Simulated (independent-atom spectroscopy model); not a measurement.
# X-ray reflectivity of WSe₂ / TaN / ZrO₂ / IrO₂ / InP

Calculated: specular X-ray reflectivity by Parratt recursion with Névot-Croce roughness and Henke factors; no beam divergence or background; θ is the grazing angle of incidence, not 2θ. Photon energy 8047.8 eV; layers from the top.

```
layer  density (g/cm³)  thickness (nm)  roughness of its top (nm)
 WSe₂             8.68            1.65                       0.37
  TaN            12.48            12.4                       0.41
 ZrO₂             5.11            14.8                       0.22
 IrO₂             10.4            44.6                        0.8
  InP             4.81       substrate                       0.32
```

```csv
θ (°),log₁₀ R
0.06,-0.01
0.07,-0.01
0.08,-0.01
0.09,-0.01
0.1,-0.01
0.11,-0.02
0.12,-0.02
0.13,-0.02
0.14,-0.02
0.15,-0.02
0.16,-0.02
0.17,-0.02
0.18,-0.03
0.19,-0.03
0.2,-0.03
0.21,-0.03
0.22,-0.03
0.23,-0.04
0.24,-0.04
0.25,-0.04
0.26,-0.04
0.27,-0.05
0.28,-0.05
0.29,-0.05
0.3,-0.06
0.31,-0.06
0.32,-0.06
0.33,-0.07
0.34,-0.08
0.35,-0.09
0.36,-0.11
0.37,-0.10
0.38,-0.10
0.39,-0.11
0.4,-0.12
0.41,-0.14
0.42,-0.18
0.43,-0.23
0.44,-0.29
0.45,-0.35
0.46,-0.39
0.47,-0.44
0.48,-0.48
0.49,-0.53
0.5,-0.65
0.51,-0.81
0.52,-0.97
0.53,-1.21
0.54,-1.73
0.55,-2.45
0.56,-1.91
0.57,-1.70
0.58,-1.58
0.59,-1.37
0.6,-1.23
0.61,-1.22
0.62,-1.33
0.63,-1.45
0.64,-1.46
0.65,-1.45
```

The reflectivity stays below one half from 0.45° on. Away from its ends the grid shows 1 minimum deeper than 0.02 in log₁₀ R, and log₁₀ R is -1.4 at 0.65°.
